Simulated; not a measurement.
A starting guess for ScGa3N4:

```
CELL_PARAMETERS angstrom
      5.96534     3.44409     0.00000
     -5.96534     3.44409     0.00000
      0.00000     0.00000     8.64370
ATOMIC_POSITIONS crystal
  Ga 0.16667 0.33333 0.62500
  Ga 0.83333 0.16667 0.87500
  N  0.16667 0.33333 0.87500
  N  0.83333 0.16667 0.12500
  Ga 0.16667 0.33333 0.12500
  Sc 0.83333 0.16667 0.37500
  N  0.16667 0.33333 0.37500
  N  0.83333 0.16667 0.62500
  Ga 0.66667 0.33333 0.62500
  Ga 0.33333 0.16667 0.87500
  N  0.66667 0.33333 0.87500
  N  0.33333 0.16667 0.12500
  Ga 0.66667 0.33333 0.12500
  Ga 0.33333 0.16667 0.37500
  N  0.66667 0.33333 0.37500
  N  0.33333 0.16667 0.62500
  Ga 0.66667 0.83333 0.62500
  Ga 0.33333 0.66667 0.87500
  N  0.66667 0.83333 0.87500
  N  0.33333 0.66667 0.12500
  Sc 0.66667 0.83333 0.12500
  Ga 0.33333 0.66667 0.37500
  N  0.66667 0.83333 0.37500
  N  0.33333 0.66667 0.62500
  Sc 0.16667 0.83333 0.62500
  Sc 0.83333 0.66667 0.87500
  N  0.16667 0.83333 0.87500
  N  0.83333 0.66667 0.12500
  Ga 0.16667 0.83333 0.12500
  Ga 0.83333 0.66667 0.37500
  N  0.16667 0.83333 0.37500
  N  0.83333 0.66667 0.62500
```

Question: What pressure and largest force component does plane-wave PAW r²SCAN find here?

Answer: 8.6 GPa and 2.17 eV/Å.

Question: Cell and atoms are relaxed under the start's symmetry. What changes?

Answer: The volume grows by 11.3 % and the energy changes by -101 meV/atom; space group C2. Structure at the end of this first relaxation, on a coarse k-mesh:
```
CELL_PARAMETERS angstrom
      5.80566     3.33335    -0.03270
     -5.80566     3.33335     0.03270
     -0.04738     0.00000    10.21344
ATOMIC_POSITIONS crystal
  Ga 0.17227 0.34515 0.65185
  Ga 0.82790 0.17296 0.84659
  N  0.16708 0.33832 0.85099
  N  0.83587 0.18420 0.15496
  Ga 0.16591 0.34050 0.15857
  Sc 0.83499 0.16524 0.37283
  N  0.18760 0.34369 0.35737
  N  0.82637 0.16885 0.63382
  Ga 0.66077 0.34736 0.59269
  Ga 0.34050 0.16591 0.84143
  N  0.65419 0.31068 0.90290
  N  0.33832 0.16708 0.14901
  Ga 0.66432 0.32271 0.09351
  Ga 0.34515 0.17227 0.34815
  N  0.66187 0.34609 0.40258
  N  0.34369 0.18760 0.64263
  Ga 0.65603 0.82594 0.66102
  Ga 0.32271 0.66432 0.90649
  N  0.65616 0.84219 0.87064
  N  0.31068 0.65419 0.09710
  Sc 0.66498 0.83669 0.13026
  Ga 0.34736 0.66077 0.40731
  N  0.65786 0.81525 0.34435
  N  0.34609 0.66187 0.59742
  Sc 0.16524 0.83499 0.62717
  Sc 0.83669 0.66498 0.86974
  N  0.18420 0.83587 0.84504
  N  0.84219 0.65616 0.12936
  Ga 0.17296 0.82790 0.15341
  Ga 0.82594 0.65603 0.33898
  N  0.16885 0.82637 0.36618
  N  0.81525 0.65786 0.65565
```

The start of the workflow was typed in or built on a structure type; neither database checked (COD, Materials Project) lists it. Its standing as an ambient phase is unchecked. The r²SCAN relaxation kept the symmetry of its start; its stability against distortions is not shown here. The run is not spin-polarised.

Potentials: the later of the program's two PAW sets.
